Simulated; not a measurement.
# Two-dimensional W, first-principles data

W:
```
W
1.0
    3.06360     0.00000     0.00000
   -1.53180     2.65316     0.00000
    0.00000     0.00000    30.00000
W
2
Cartesian
  0.00000   1.76877  14.15153
  1.53180   0.88439  15.84847
```
Free-standing layer in the xy plane with vacuum along z and no interaction between images.

Method: plane-wave PAW r²SCAN+D4. Lattice and atoms are relaxed at this level; other levels are named.

**Structure**

```json
{
 "In-plane lattice": "a = 3.064 Å",
 "distance_between_the_outermost_nuclei": "1.70 Å"
}
```

**Electronic structure**

```json
{
 "electronic_character": "metallic",
 "work_function": "4.11 eV",
 "Gap with spin–orbit coupling": "none"
}
```

Space group P-3m1 (buckled honeycomb). The layer was typed in or built on a layer type; whether it exists free-standing was not checked. Symmetry was held in the r²SCAN+D4 relaxation; its stability against distortions is not shown here. The workflow began spin-polarised and lost its moments. The pairwise dispersion correction was not fitted to metals. Spin–orbit coupling is left out wherever it is not named.

Potentials: the later of the program's two PAW sets.
